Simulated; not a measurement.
Input deck for the program, then the block of the output on the nuclei.

The cell is a computed structure from the Materials Project (it need not be an observed phase), taken as it stands.

```yaml
crystal:
  lattice:
    - [10.088784, 0.0, 0.0]
    - [0.0, 10.088784, 0.0]
    - [0.0, 0.0, 2.963241]
  atoms:
    - { symbol: Li, position: [0.30016, 0.107907, 0.031752] }
    - { symbol: Li, position: [0.085076, 0.085076, 0.535251] }
    - { symbol: Li, position: [0.607907, 0.19984, 0.531752] }
    - { symbol: Li, position: [0.107907, 0.30016, 0.031752] }
    - { symbol: Li, position: [0.585076, 0.414924, 0.035251] }
    - { symbol: Li, position: [0.80016, 0.392093, 0.531752] }
    - { symbol: Li, position: [0.19984, 0.607907, 0.531752] }
    - { symbol: Li, position: [0.414924, 0.585076, 0.035251] }
    - { symbol: Li, position: [0.892093, 0.69984, 0.031752] }
    - { symbol: Li, position: [0.392093, 0.80016, 0.531752] }
    - { symbol: Li, position: [0.914924, 0.914924, 0.535251] }
    - { symbol: Li, position: [0.69984, 0.892093, 0.031752] }
    - { symbol: Ti, position: [0.847102, 0.152898, 0.048147] }
    - { symbol: Ti, position: [0.347102, 0.347102, 0.548147] }
    - { symbol: Ti, position: [0.652898, 0.652898, 0.548147] }
    - { symbol: Ti, position: [0.152898, 0.847102, 0.048147] }
    - { symbol: O, position: [0.0, 0.0, 0.035221] }
    - { symbol: O, position: [0.755478, 0.053187, 0.530117] }
    - { symbol: O, position: [0.446813, 0.255478, 0.030117] }
    - { symbol: O, position: [0.218311, 0.218311, 0.531779] }
    - { symbol: O, position: [0.718311, 0.281689, 0.031779] }
    - { symbol: O, position: [0.946813, 0.244522, 0.530117] }
    - { symbol: O, position: [0.255478, 0.446813, 0.030117] }
    - { symbol: O, position: [0.5, 0.5, 0.535221] }
    - { symbol: O, position: [0.744522, 0.553187, 0.030117] }
    - { symbol: O, position: [0.053187, 0.755478, 0.530117] }
    - { symbol: O, position: [0.281689, 0.718311, 0.031779] }
    - { symbol: O, position: [0.781689, 0.781689, 0.531779] }
    - { symbol: O, position: [0.553187, 0.744522, 0.030117] }
    - { symbol: O, position: [0.244522, 0.946813, 0.530117] }
kpoints:
  mp_grid: { grid: [3, 3, 8] }
scf:
  occupations: { method: fermi_dirac, width: 0.02 }
hamiltonian:
  xc: r2scan
  pseudopotentials: { kind: paw }
output:
  forces: true
  stress: true
  populations: true
  efg:
    quadrupole_moments_barn: { Li: -0.0401, Ti: 0.247, O: -0.02558 }
    contact_densities: true
```

```sh
dft run input.yaml --threads 1 --pin off --max-ram 2560MiB --backend cpu --events-out ev --progress --plain --runs-dir out
```

Of the output, the block on the nuclei alone is shown; the set-up, the SCF iterations, energies, forces and stress are cut. One atom of each set with nearly equal values is shown.

```
--- PAW observables at the nuclei: V_zz in 10²¹ V/m², potentials from the cell's mean, atoms counted from 1 ---
  atom   1  Li V_zz =    +0.151116   η = 0.3023   by run symmetry: allowed   C_q = -0.1465 MHz
            electrostatic potential = -168.677312 V   contact ρ = 93.980132 e/Å³
  atom   2  Li V_zz =    -0.128674   η = 0.6075   by run symmetry: allowed   C_q = +0.1248 MHz
            electrostatic potential = -170.058616 V   contact ρ = 94.263175 e/Å³
  atom  13  Ti V_zz =    -1.610267   η = 0.9446   by run symmetry: allowed   C_q = -9.6172 MHz
            electrostatic potential = -2522.096030 V   contact ρ = 56729.170308 e/Å³
  atom  17  O  V_zz =    +3.215789   η = 0.8723   by run symmetry: allowed   C_q = -1.9890 MHz
            electrostatic potential = -621.363737 V   contact ρ = 2150.688442 e/Å³
  atom  18  O  V_zz =    -2.707235   η = 0.2301   by run symmetry: allowed   C_q = +1.6745 MHz
            electrostatic potential = -620.677575 V   contact ρ = 2151.968753 e/Å³
  atom  20  O  V_zz =    +0.088776   η = 0.0971   by run symmetry: allowed   C_q = -0.0549 MHz
            electrostatic potential = -621.188975 V   contact ρ = 2151.636478 e/Å³
```

The run took 2.1 min of wall time (2 min of CPU time) and 1.4 GiB at its peak, on 1 thread of AMD EPYC 7R13 Processor (Zen 3) (x86_64; 16 cores open to the job, memory cap 2.5 GiB, no GPU), a shared host with a load of 0.3 a core.

At this cell the r2SCAN pressure is -5 GPa, so with r2SCAN the cell would shrink if it were relaxed. The entry's cell may itself be off. The largest force is 0.5 eV/Å, so the atoms aren't at the calculated equilibrium and relaxing them would move these values. With these PAW files V_zz is typically within 2 to 3 % of all-electron values, but misses above 10 % occur on Li.
